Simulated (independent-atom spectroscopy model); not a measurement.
## X-ray reflectivity of CdTe / SrTiO₃

Simulated: specular X-ray reflectivity by Parratt recursion with Névot-Croce roughness and Henke factors; no beam divergence or background; θ is the grazing angle of incidence, not 2θ. Photon energy 8047.8 eV; layers from the top.

| layer | density (g/cm³) | thickness (nm) | roughness of its top (nm) |
| --- | --- | --- | --- |
| CdTe | 5.29 | 37.3 | 0.11 |
| SrTiO₃ | 5.12 | substrate | 0.84 |

```tsv
θ (°)	log₁₀ R
0.08	-0.03
0.11	-0.04
0.14	-0.05
0.17	-0.07
0.2	-0.09
0.23	-0.11
0.26	-0.16
0.29	-0.27
0.32	-0.58
0.35	-0.97
0.38	-1.16
0.41	-1.45
0.44	-1.56
0.47	-1.71
0.5	-1.92
0.53	-1.98
0.56	-2.08
0.59	-2.26
0.62	-2.33
0.65	-2.37
0.68	-2.51
0.71	-2.63
0.74	-2.64
0.77	-2.71
0.8	-2.85
0.83	-2.90
0.86	-2.92
0.89	-3.01
0.92	-3.11
0.95	-3.14
0.98	-3.16
1.01	-3.26
1.04	-3.33
1.07	-3.34
1.1	-3.38
1.13	-3.47
1.16	-3.52
1.19	-3.53
1.22	-3.58
1.25	-3.66
1.28	-3.70
1.31	-3.71
1.34	-3.76
1.37	-3.82
1.4	-3.85
1.43	-3.87
1.46	-3.92
1.49	-3.97
1.52	-4.00
1.55	-4.02
```

The reflectivity stays below one half from 0.32° on. Away from its ends the grid shows no minima deeper than 0.02 in log₁₀ R, and log₁₀ R is -4.0 at 1.55°. Above the critical angle this step would barely resolve the fastest fringes.
